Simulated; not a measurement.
HfSO:
```
CELL_PARAMETERS angstrom
      5.68060     0.00000     0.00000
      0.00000     5.68060     0.00000
      0.00000     0.00000     5.68060
ATOMIC_POSITIONS crystal
  Hf 0.67995 0.82005 0.17995
  Hf 0.82005 0.17995 0.67995
  Hf 0.17995 0.67995 0.82005
  Hf 0.32005 0.32005 0.32005
  S  0.91880 0.41880 0.08120
  S  0.58120 0.58120 0.58120
  S  0.41880 0.08120 0.91880
  S  0.08120 0.91880 0.41880
  O  0.40481 0.59519 0.09519
  O  0.09519 0.40481 0.59519
  O  0.90481 0.90481 0.90481
  O  0.59519 0.09519 0.40481
```

x, y and z are the axes in which the lattice vectors are written.

Task: Give the proper piezoelectric stress tensor with relaxed ions from r²SCAN (plane waves, PAW).

Result: In C/m², rows x, y, z, Voigt columns; mesh uncertainty up to 0.00.
```
 0.00   0.00   0.00  -0.62   0.00   0.00
 0.00   0.00   0.00   0.00  -0.62   0.00
 0.00   0.00   0.00   0.00   0.00  -0.62
```

The elastic tensor of the same run (GPa):

```
 236   109   109   0.0   0.0   0.0
 109   236   109   0.0   0.0   0.0
 109   109   236   0.0   0.0   0.0
 0.0   0.0   0.0  65.9   0.0   0.0
 0.0   0.0   0.0   0.0  65.9   0.0
 0.0   0.0   0.0   0.0   0.0  65.9
```

Task: Convert to strain constants d = e·S.

Result: In pC/N:
```
 0.0   0.0   0.0  -9.4   0.0   0.0
 0.0   0.0   0.0   0.0  -9.4   0.0
 0.0   0.0   0.0   0.0   0.0  -9.4
```

Space group P2_13. The first step of the workflow began from a Materials Project structure, measured or hypothetical; the Crystallography Open Database copy checked does not list it. Whether it is the stable phase at ambient conditions was not checked. The r²SCAN relaxation kept the symmetry of its start; its stability against distortions is not shown here. The run is not spin-polarised. Signs of piezoelectric constants follow the polarity of the cell as given. Spin–orbit coupling is left out wherever it is not named.

Potentials: the later of the program's two PAW sets.
